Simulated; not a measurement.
## SrCdSiS4: what a change does to the field gradients

Base: a structure deposited in the COD whose atoms were relaxed with PBE, the cell held.

```cif
data_SrCdSiS4
_symmetry_space_group_name_H-M 'Ama2'
_symmetry_Int_Tables_number 40
_cell_length_a 10.2821
_cell_length_b 10.1551
_cell_length_c 6.3699
_cell_angle_alpha 90.000
_cell_angle_beta 90.000
_cell_angle_gamma 90.000
loop_
_atom_site_label
_atom_site_type_symbol
_atom_site_symmetry_multiplicity
_atom_site_Wyckoff_symbol
_atom_site_fract_x
_atom_site_fract_y
_atom_site_fract_z
Sr Sr 4 a 0.0000 0.0000 0.0018
Cd Cd 4 b 0.7500 0.8326 0.4414
Si Si 4 b 0.7500 0.2177 0.4889
S7 S 8 c 0.4181 0.7755 0.6888
S11 S 4 b 0.7500 0.8997 0.8133
S13 S 4 b 0.7500 0.0664 0.2592
```

One atom of each set is listed; the run and its k-mesh use a cell of 14 atoms with edges of 10.28, 5.99, 5.99 Å.

All values are calculated (DFT, PBE, plane waves and PAW, scalar-relativistic, 420 eV cutoff, Γ-centred 3×5×5 k-points, Fermi–Dirac smearing 0.02 eV), not measured.

Question: Variant: atom 6 (Si) replaced by Ge, ions relaxed, the cell held. What happens to the gradients (10²¹ V/m²)?

Answer: 

```
site  atoms alike  V_zz base  η base  V_zz variant  η variant
  Sr            2      -3.72    0.74         -3.65       0.80
 Cd3            1     -10.42    0.07        -10.43       0.07
 Cd4            1     -10.42    0.07        -10.62       0.28
 Si5            1      -0.87    0.93         -0.90       0.89
 Si6            1      -0.87    0.93      Ge -2.75       0.80
  S7            2       9.33    0.78         12.94       0.59
  S8            2       9.33    0.78          9.33       0.78
 S11            1       9.72    0.96          9.82       0.97
 S12            1       9.72    0.96         11.66       0.93
 S13            1      10.06    0.57         10.13       0.58
 S14            1      10.06    0.57         13.92       0.42
```

The largest change of V_zz among the elements kept is on S14, from 10.06 to 13.92. In per cent, |V_zz| changes by -2 on Sr, 0 to +2 on Cd, +4 on Si, 0 to +39 on S (all sites that start above 0.5). Where |V_zz| stays above 0.1, η moves most on Cd4, from 0.07 to 0.28. The number of symmetry-distinct sites goes from 6 to 11.

The Ge atoms stand 5.99 Å apart, so this is an ordered compound, not a dilute alloy. The relaxation keeps the symmetry of the start, which can hold atoms on axes and η at zero.

Without spin–orbit coupling (the program notes it for Cd and Sr) the gradients can shift by some per cent, and by up to a factor of two, as the program warns.

Of two timed runs behind this (inputs of 14 atoms), the shorter took 2.6 min of wall time and the longer 5.4 min, on one thread of Arm Neoverse V2. Launch command: `dft run input.yaml --threads 1 --pin off --max-ram 3072MiB --backend cpu --events-out ev --progress --plain --runs-dir out`. The hosts were shared, and the program was a development build.
